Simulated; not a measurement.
hypothetical TaGe2 (fluorite)

```cif
data_Ge8Ta4
_chemical_formula_sum 'Ta4 Ge8'
_space_group_name_H-M_alt 'Fm-3m'
_space_group_IT_number 225
_space_group_name_Hall '-F 4 2 3'
_cell_length_a 6.23016
_cell_length_b 6.23016
_cell_length_c 6.23016
_cell_angle_alpha 90.000
_cell_angle_beta 90.000
_cell_angle_gamma 90.000
loop_
_atom_site_label
_atom_site_type_symbol
_atom_site_symmetry_multiplicity
_atom_site_Wyckoff_symbol
_atom_site_fract_x
_atom_site_fract_y
_atom_site_fract_z
_atom_site_occupancy
Ta1 Ta 4 a 0.00000 0.00000 0.00000 1
Ge1 Ge 8 c 0.25000 0.25000 0.25000 1
```
(The calculation used a cell of 3 atoms; values per cell refer to that cell.)

The relaxed cell is deformed in two ways at once: its volume V is scaled, and at that volume it is stretched along z (the c axis of the conventional cell) so that c/a changes. Fractional atomic positions are held.

The numbers are results of r2SCAN (plane waves to 500 eV, PAW, scalar-relativistic), not measurements. k mesh 13×13×13 (Γ-centred), Fermi-Dirac smearing 0.05 eV. Energies are smeared free energies. With partly filled bands, the response to shear is sensitive to the k mesh, so small differences along c/a are uncertain. Spin-orbit coupling is left out, though Ta is heavy. TaGe2 is run without spin polarisation. TaGe2 was placed on the fluorite prototype; in this space group it isn't among the measured cells at hand, so it is a hypothetical phase, unless it forms under other conditions. TaGe2 was relaxed with its symmetry unable to fall. The zero of ΔE is the relaxed starting cell.

Task: Predict the ΔE (kJ/mol of atoms) at all points of the grid V/V₀ = 0.920, 0.947, 0.973, 1.000, 1.027, 1.053, 1.080 by (c/a)/(c/a)₀ = 0.920, 0.947, 0.973, 1.000, 1.027, 1.053, 1.080.

Result: ΔE (kJ/mol of atoms), with V/V₀ across and (c/a)/(c/a)₀ down:

```csv
(c/a)/(c/a)₀ \ V/V₀,0.920,0.947,0.973,1.000,1.027,1.053,1.080
0.920,3.4,0.6,-0.9,-1.3,-0.8,0.6,2.6
0.947,4.1,1.4,-0.2,-0.6,-0.2,1.1,3.1
0.973,4.6,1.8,0.3,-0.2,0.3,1.5,3.5
1.000,4.8,2.0,0.5,0.0,0.4,1.7,3.7
1.027,4.6,1.8,0.3,-0.2,0.2,1.5,3.5
1.053,3.8,1.1,-0.4,-0.9,-0.4,0.9,3.0
1.080,2.4,-0.3,-1.7,-2.1,-1.5,-0.1,2.0
```

(A scan under strain: stresses follow from slopes of the energy per volume, elastic moduli from its curvatures.)
